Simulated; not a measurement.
This input for PaGe in the CsCl-type structure was spoiled on purpose:

```yaml
crystal:
  lattice:
    - [3.5333122658, 0.0, 0.0]
    - [0.0, 3.5333122658, 0.0]
    - [0.0, 0.0, 3.5333122658]
  atoms:
    - { symbol: Pa, position: [0.0, 0.0, 0.0], spin: 2.0 }
    - { symbol: Ge, position: [0.5, 0.5, 0.5] }
basis:
  ecutwfc: 500
  ecutrho_ratio: 4
kpoints:
  mp_grid: { grid: [10, 10, 10] }
hamiltonian:
  xc: r2scan
scf:
  occupations: { method: gaussian, width: 0.05 }
  max_iter: 80
output:
  forces: true
  stress: true
```

Launched as:
```sh
dft run input.yaml --threads 2 --pin off --max-ram 3072MiB --backend cpu --events-out ev --progress --plain --runs-dir out
```

What is wrong with it?

A moment without spin polarisation. Against the sound input: magnetization: {"spin_polarized": true} → null; crystal.atoms[0].spin: 2.0 (the cap on iterations is only a precaution).

What the program printed:

```
Error: inconsistent input (magnetization.spin_polarized): false but per-atom `spin:`, `per_species`, `initial_magnetization`, `magnetic_field`, or `spin_locking` is set
```

The input was refused before any iteration. It ran for 0.02 s on 2 threads of Arm Neoverse V2, on a shared host, peak memory 0.03 GiB. The run before the change (r²SCAN, 500 eV, 10×10×10 mesh) gave:

| run | P (GPa) | gap on the mesh (eV) | cell moment (μB) | largest force component (eV/Å) |
| --- | --- | --- | --- | --- |
| sound | 0.1 | metal | 1.01 | 0.000 |

The structure was built from a prototype; whether the compound forms in it isn't claimed.

Of that run: The run wasn't fully tested for a lower electronic state.
